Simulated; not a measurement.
Si$_{2}$Mo:
```
CELL_PARAMETERS angstrom
      4.58494     0.00000     0.00000
     -2.29247     3.97067     0.00000
      0.00000     0.00000     6.57694
ATOMIC_POSITIONS crystal
  Si 0.16386 0.83614 0.83333
  Si 0.32771 0.16386 0.16667
  Si 0.16386 0.32771 0.50000
  Si 0.83614 0.16386 0.83333
  Si 0.67229 0.83614 0.16667
  Si 0.83614 0.67229 0.50000
  Mo 0.50000 0.00000 0.50000
  Mo 0.50000 0.50000 0.83333
  Mo 0.00000 0.50000 0.16667
```

Relaxed with r²SCAN.

**Question.** Decompose the optical modes at the zone centre into irreducible representations, and say which are infrared and Raman allowed.

**Answer.** Point group 622: Γ_opt = A1 + 2A2 + 3B1 + 2B2 + 4E1 + 4E2. Infrared: A2, E1. Raman: A1, E1, E2.

**Question.** Assign frequencies (DFPT, r²SCAN (plane waves, PAW); without the LO–TO term).

**Answer.** B2 199, E1 218, B1 222, E1 237, A2 264, E2 270, E1 283, B2 290, B1 290, E2 341, E1 359, A2 372, B1 380, A1 398, E2 398, E2 419 cm⁻¹.

Subscripts of B labels follow the axes of the standard setting.

Space group P6_222. The first step of the workflow began from a Materials Project structure, measured or hypothetical; the Crystallography Open Database copy checked does not list it. It is not the phase usual at ambient conditions (space group No. 139). The r²SCAN relaxation kept the symmetry of its start; phonons on a q-mesh show no instability. No spin polarisation was allowed.

Potentials: the earlier of the program's two PAW sets.
